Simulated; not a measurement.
# Which starts lead to the lowest Li₂RuBr₃ cell?

All numbers below come from an electronic-structure code, DFT PBE, scalar-relativistic, plane waves, PAW. The screen uses 420 eV, coarse Γ-centred meshes (up to 0.6 Å⁻¹ on the start cell), Gaussian smearing of 0.2 eV, tolerances of 0.08 eV/Å and 0.8 GPa and 16 steps at most, with the symmetry of each start kept. Magnetic atoms start with parallel moments. Energies are free energies per atom, good to about 0.1 eV/atom between metallic cells, end volumes are rough, and groups of ends are read at 0.1 Å.

The candidates are structure types from databases with the species swapped, elements ordered on the sites of database types and random cells on Wyckoff sites, with guessed sizes. Not shown: 6 further candidates, unfinished, in doubt or set aside.

```csv
#,made from,sites,V start (Å³/atom)
1,random sites (P4mm),"Li 1b, 1a; Ru 1a; Br 1b, 2c",24.4
2,random sites (P-4m2),"Li 2g; Ru 1c; Br 2g, 1a",23.0
3,ordering on the W3N4 type (P4/mmm),"Li 2e; Ru 1c; Br 1d, 2f",23.1
4,random sites (I4/mmm),"Li 4c; Ru 2a; Br 4e, 2b",25.5
5,random sites (P-6m2),Li 2h; Ru 1f; Br 3j,26.5
6,random sites (P-6m2),"Li 1d, 1e; Ru 1b; Br 2i, 1f",24.0
7,random sites (I4/mmm),"Li 4c; Ru 2b; Br 4d, 2a",28.1
8,Hf2SiAs3 cell (P-4m2),"Li 2g; Ru 1b; Br 2g, 1a",19.9
9,ordering on the HBr type (Fmmm),"Li 8i; Ru 4a; Br 8i, 4b",23.1
10,Ti2CuSb3 cell (P-4m2),"Li 2g; Ru 1a; Br 2g, 1b",23.4
11,random sites (I4/mmm),"Li 4d; Ru 2a; Br 4c, 2b",27.0
12,ordering on the W3N4 type (P4/mmm),"Li 2f; Ru 1b; Br 1c, 2e",23.1
13,random sites (Cmmm),"Li 4i; Ru 2a; Br 4e, 2b",24.6
14,random sites (I4/mmm),"Li 4d; Ru 2b; Br 4c, 2a",28.5
15,HoCo3B2 cell (P6/mmm),Li 2c; Ru 1a; Br 3g,20.5
16,La2Al3Ge cell (P-6m2),"Li 2i; Ru 1a; Br 1b, 1c, 1d",26.8
17,ordering on the Ni3O4 type (Amm2),"Li 4e; Ru 2a; Br 2b, 4d",23.1
18,ordering on the Nb3S4 type (P3m1),"Li 1a, 1a; Ru 1a; Br 1c, 1c, 1b",23.1
19,Eu2H3Cl cell (P-3m1),"Li 2d; Ru 1a; Br 2d, 1b",19.5
20,random sites (Cmmm),"Li 2d, 2b; Ru 2c; Br 4i, 2a",23.5
21,random sites (P4/mmm),"Li 2f; Ru 1a; Br 2h, 1b",28.0
```

Problem. Which candidates end lowest after the short relaxation, and how do the others rank?

Solution. The lowest end has space group I4/mmm (No. 139) and 19.6 Å³/atom; only candidate 9 reaches it. The lowest start before relaxing, candidate 9, is that one. 5 other ends lie within 0.1 eV/atom of it, so the top isn't resolved yet.

| # | E start (eV/atom) | E end (eV/atom) | end group | V end (Å³/atom) | finished | same end as |
| --- | --- | --- | --- | --- | --- | --- |
| 9 | 0.05 | 0.00 | I4/mmm | 19.6 | yes | - |
| 19 | 1.33 | 0.03 | P-3m1 | 21.0 | yes | - |
| 17 | 0.17 | 0.07 | Amm2 | 25.0 | yes | - |
| 18 | 0.45 | 0.07 | P3m1 | 27.8 | yes | - |
| 2 | 0.26 | 0.08 | P-4m2 | 25.3 | yes | - |
| 8 | 0.34 | 0.08 | P-4m2 | 25.4 | yes | - |
| 10 | 0.35 | 0.08 | P-4m2 | 24.3 | yes | 8 |
| 3 | 0.12 | 0.10 | P4/mmm | 24.9 | yes | - |
| 12 | 0.15 | 0.13 | P4/mmm | 23.8 | yes | - |
| 1 | 1.38 | 0.18 | P4mm | 24.5 | yes | - |
| 4 | 0.70 | 0.21 | I4/mmm | 32.0 | yes | - |
| 5 | 2.05 | 0.49 | P-6m2 | 34.7 | yes | - |
| 15 | 0.68 | 0.50 | P6/mmm | 23.9 | yes | - |
| 7 | 1.03 | 0.61 | I4/mmm | 23.6 | yes | - |
| 6 | 1.99 | 0.61 | P-6m2 | 32.5 | yes | - |
| 20 | 2.07 | 0.62 | Cmmm | 30.8 | stopped early | - |
| 21 | 0.86 | 0.64 | P4/mmm | 25.5 | yes | - |
| 13 | 3.06 | 0.66 | Cmmm | 37.9 | stopped early | - |
| 16 | 0.96 | 0.78 | P-6m2 | 23.5 | yes | - |
| 14 | 1.32 | 0.78 | I4/mmm | 32.9 | yes | - |
| 11 | 0.83 | 0.78 | I4/mmm | 32.2 | yes | 14 |

Energies count from the lowest end; groups are read at 0.1 Å. Cells stopped early, at the step cap or the time limit, are upper bounds. Ends are matched loosely, so a merged end can be a slightly distorted copy, and ends listed apart can be strained forms of one structure.

Weakly bound directions are ill-defined at this level, which has no dispersion term (P3m1), and this can change margins and order among such cells. Other magnetic orders may lie lower. The runs shown took about 64 CPU minutes on Arm Neoverse N1, a shared host. Some candidate types were left out of the draw beforehand, so a known form may be missing.
